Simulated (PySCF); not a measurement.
A molecule has these computed properties:

```
Item                                                                                              Result
--------------------------------------------------------------------------------------------  ----------
mean static polarisability (HF/def2-TZVP, PySCF; gas phase, geometry B3LYP-D3(BJ)/def2-SVP)   66.4 bohr³
dipole moment (HF/def2-TZVP, PySCF; gas phase, geometry B3LYP-D3(BJ)/def2-SVP)                    0.80 D
mean static polarisability (PBE/def2-TZVP, PySCF; gas phase, geometry B3LYP-D3(BJ)/def2-SVP)  74.2 bohr³
highest occupied level (PBE/def2-TZVP, PySCF; gas phase, geometry B3LYP-D3(BJ)/def2-SVP)        -7.64 eV
dipole moment (PBE/def2-TZVP, PySCF; gas phase, geometry B3LYP-D3(BJ)/def2-SVP)                   0.71 D
orbital gap (HF/def2-TZVP, PySCF; gas phase, geometry B3LYP-D3(BJ)/def2-SVP)                    14.44 eV
orbital gap (PBE/def2-TZVP, PySCF; gas phase, geometry B3LYP-D3(BJ)/def2-SVP)                    5.44 eV
highest occupied level (HF/def2-TZVP, PySCF; gas phase, geometry B3LYP-D3(BJ)/def2-SVP)        -11.92 eV
```

Q: To which candidate do these values belong?
(A) C2H8N2OSi (SMILES C/C=N\[Si@H](N)O)
(B) Br2ClFSi (SMILES F[Si](Cl)(Br)Br)
(C) CH3BrF2Ge (SMILES [CH3][Ge]([F])([F])[Br])
(D) H6BrSbSi2 (SMILES [SiH3][Sb]([SiH3])[Br])

A: B, Br2ClFSi (SMILES F[Si](Cl)(Br)Br). The others differ: C2H8N2OSi (SMILES C/C=N\[Si@H](N)O) has orbital gap 3.80 eV (PBE/def2-TZVP, PySCF; gas phase, geometry PBE0-D3(BJ)/def2-SVP) and highest occupied level -5.34 eV (PBE/def2-TZVP, PySCF; gas phase, geometry PBE0-D3(BJ)/def2-SVP); H6BrSbSi2 (SMILES [SiH3][Sb]([SiH3])[Br]) has orbital gap 3.12 eV (PBE/def2-TZVP, PySCF) and highest occupied level -6.14 eV (PBE/def2-TZVP, PySCF); CH3BrF2Ge (SMILES [CH3][Ge]([F])([F])[Br]) has dipole moment 3.11 D (PBE/def2-TZVP, PySCF; gas phase, geometry TPSSh-D3(BJ)/def2-SVP) and mean static polarisability 60.1 bohr³ (PBE/def2-TZVP, PySCF; gas phase, geometry TPSSh-D3(BJ)/def2-SVP).
